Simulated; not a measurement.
Given:

Yb:
```cif
data_Yb4
_chemical_formula_sum 'Yb4'
_space_group_name_H-M_alt 'Fm-3m'
_space_group_IT_number 225
_space_group_name_Hall '-F 4 2 3'
_cell_length_a 4.91504
_cell_length_b 4.91504
_cell_length_c 4.91504
_cell_angle_alpha 90.000
_cell_angle_beta 90.000
_cell_angle_gamma 90.000
loop_
_atom_site_label
_atom_site_type_symbol
_atom_site_symmetry_multiplicity
_atom_site_Wyckoff_symbol
_atom_site_fract_x
_atom_site_fract_y
_atom_site_fract_z
_atom_site_occupancy
Yb1 Yb 4 a 0.00000 0.00000 0.00000 1
```
(The calculation used a cell of 1 atom; values per cell refer to that cell.)

This is the LDA-relaxed structure.

Q: All from plane-wave PAW LDA, unless another level is named. Give the bulk modulus (Birch–Murnaghan fit).

A: 24.2 GPa.

Q: Predict the elastic constants (relaxed ions, GPa).

A: C11 = 27.8, C12 = 22.7, C44 = 27.2.

Symmetry was held in the LDA relaxation. The workflow began spin-polarised and lost its moments. The volume lies over 15 % below that of the usual cell of this phase: another minimum, or an error of the functional. The 4f shell is in the valence. No Hubbard U is applied. As this level gives no gap, shear constants depend on the k-mesh and smearing (Fermi–Dirac, 0.1 eV here). Scalar-relativistic: spin–orbit coupling is off unless named, which matters more the heavier the elements.

Potentials: the later of the program's two PAW sets.
